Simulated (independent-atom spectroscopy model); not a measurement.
## X-ray reflectivity of NiO / SiC

Simulated: specular X-ray reflectivity by Parratt recursion with Névot-Croce roughness and Henke factors; no beam divergence or background; θ is the grazing angle of incidence, not 2θ. Photon energy 8047.8 eV; layers from the top.

```
layer  density (g/cm³)  thickness (nm)  roughness of its top (nm)
  NiO             6.29            5.11                       0.98
  SiC             3.21       substrate                       0.94
```

(θ (°), log₁₀ R): (0.100, -0.01), (0.150, -0.01), (0.200, -0.01), (0.250, -0.03), (0.300, -0.44), (0.350, -0.72), (0.400, -0.96), (0.450, -1.20), (0.500, -1.44), (0.550, -1.68), (0.600, -1.94), (0.650, -2.22), (0.700, -2.52), (0.750, -2.85), (0.800, -3.22), (0.850, -3.61), (0.900, -3.97), (0.950, -4.17), (1.000, -4.19), (1.050, -4.16), (1.100, -4.16), (1.150, -4.20), (1.200, -4.28), (1.250, -4.39), (1.300, -4.53), (1.350, -4.70), (1.400, -4.90), (1.450, -5.12), (1.500, -5.38), (1.550, -5.68), (1.600, -6.02), (1.650, -6.42), (1.700, -6.85), (1.750, -7.24), (1.800, -7.37), (1.850, -7.33), (1.900, -7.30), (1.950, -7.32), (2.000, -7.39), (2.050, -7.50), (2.100, -7.65), (2.150, -7.83), (2.200, -8.04), (2.250, -8.29), (2.300, -8.56), (2.350, -8.87)

The reflectivity stays below one half from 0.3° on. Away from its ends the grid shows 2 minima deeper than 0.02 in log₁₀ R, and log₁₀ R is -8.9 at 2.35°.
